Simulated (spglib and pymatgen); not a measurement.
# K₄Br₂O in I4/mmm

Space group I4/mmm (No. 139); a = b = 5.1425 Å, c = 16.4995 Å, α = β = γ = 90.00°

| atom | site | symmetry | x | y | z |
|---|---|---|---|---|---|
| K | 4e | 4mm | 0.0000 | 0.0000 | 0.1548 |
| K | 4c | mmm. | 0.0000 | 0.5000 | 0.0000 |
| Br | 4e | 4mm | 0.0000 | 0.0000 | 0.3558 |
| O | 2a | 4/mmm | 0.0000 | 0.0000 | 0.0000 |

Decompose the zone-centre vibrations into irreducible representations and say which are IR or Raman active.

Point group 4/mmm, 7 atoms in the primitive cell, 21 modes. Γ = 2A1g + 2Eg + 4A2u + B2u + 5Eu. Acoustic: A2u + Eu. IR active: 3A2u + 4Eu. Raman active: 2A1g + 2Eg. Silent: B2u. (Labels as in phonopy's character tables, standard setting.)

Which tensor components does the point group allow?

Point group: 4/mmm
Centre of inversion: yes
Chiral (Sohncke) group: no
Spontaneous polarisation: forbidden
Dielectric tensor: 2 independent; non-zero ε11, ε22, ε33
Piezoelectric tensor: all zero
Elastic tensor: 6 independent; non-zero C11, C12, C13, C22, C23, C33, C44, C55, C66

(Cartesian frame: a along x, b in the xy plane; Voigt indices.)

Coordinates from mp-28627 of the Materials Project (computed, not measured). Worked out with spglib and pymatgen to 0.01 Å.
